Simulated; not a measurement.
AlN:
```
CELL_PARAMETERS angstrom
      0.00000     2.03529     2.03529
      2.03529     0.00000     2.03529
      2.03529     2.03529     0.00000
ATOMIC_POSITIONS crystal
  N  0.00000 0.00000 0.00000
  Al 0.50000 0.50000 0.50000
```

x, y and z are the axes in which the lattice vectors are written.

Problem. Give the high-frequency dielectric tensor and the Born effective charge tensors of the independent atoms from DFPT, PBE in a plane-wave PAW code.

Solution. 
ε∞:
```
5.19  0.00  0.00
0.00  5.19  0.00
0.00  0.00  5.19
```
Z* of atom 1 (N), rows: field, columns: displacement, in e:
```
-2.99   0.00   0.00
 0.00  -2.99   0.00
 0.00   0.00  -2.99
```
Z* of atom 2 (Al), rows: field, columns: displacement, in e:
```
2.99  0.00  0.00
0.00  2.99  0.00
0.00  0.00  2.99
```

Static charges for comparison (Bader): N1 -2.49, Al2 +2.49 e. Born charges measure polarisation by displacement and can exceed these by far.

Space group Fm-3m (rock salt). This is a known high-pressure phase of the composition, computed here at zero pressure and temperature. Symmetry was held in the PBE relaxation; phonons on a q-mesh show no instability.

Potentials: the later of the program's two PAW sets.
